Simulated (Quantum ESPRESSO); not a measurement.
Field gradients of Ba2H2ClF from PBE PAW (JTH datasets; density from pw.x of a modified build of Quantum ESPRESSO, gradients reconstructed from it by a script), 30 Ha, k-mesh 5×5×3 through Γ:

```xyz
6
Lattice="4.3337 0.0000 0.0000 0.0000 4.3337 0.0000 0.0000 0.0000 6.9277" Properties=species:S:1:pos:R:3 pbc="T T T"
Ba     0.0000     2.1668     5.4598
Ba     2.1668     0.0000     1.6265
H      2.1668     2.1668     0.0062
H      0.0000     0.0000     0.0062
F      2.1668     0.0000     4.3577
Cl     0.0000     2.1668     2.3990
```
The cell was made here from a computed Materials Project entry: one of 2 Cl replaced by F, cell and atoms relaxed (PBE without dispersion, pw.x of Quantum ESPRESSO, symmetry kept). The parent is BaHCl in P4/nmm; whether this form has been observed was not checked. The swapped cell is a model, not a known phase. Stability against distortions was not tested.

Vzz is the sum of three terms, each taken along its main axis: the smooth valence density, the ions (nucleus and frozen core) with the augmentation charges of all other spheres, and the all-electron minus smooth density in the atom's own sphere. The split hangs on the datasets.  Cores are frozen. Against all-electron runs on small test molecules, this scheme's |Vzz| missed by −6 to +4 % (−29 % in KF) on F, −3 to −9 % on Cl. Ba had no test against all-electron runs. Spin–orbit coupling is left out, a limit on Ba.

```json
[
 {"site": "Ba1 (atom 1)", "smooth valence density": "-0.047", "ions and other spheres": "0.043", "own sphere": "?", "Vzz (a.u.)": "?"},
 {"site": "Ba2 (atom 2)", "smooth valence density": "0.021", "ions and other spheres": "-0.027", "own sphere": "?", "Vzz (a.u.)": "?"},
 {"site": "F (atom 5)", "smooth valence density": "-0.072", "ions and other spheres": "0.063", "own sphere": "?", "Vzz (a.u.)": "?"},
 {"site": "Cl (atom 6)", "smooth valence density": "0.035", "ions and other spheres": "-0.042", "own sphere": "?", "Vzz (a.u.)": "?"}
]
```

### Question
Some entries are withheld; supply them.

### Answer

- Ba1 (atom 1), own sphere: -0.416
- Ba1 (atom 1), Vzz (a.u.): -0.420
- Ba2 (atom 2), own sphere: -0.462
- Ba2 (atom 2), Vzz (a.u.): -0.468
- F (atom 5), own sphere: -0.062
- F (atom 5), Vzz (a.u.): -0.071
- Cl (atom 6), own sphere: -0.114
- Cl (atom 6), Vzz (a.u.): -0.121
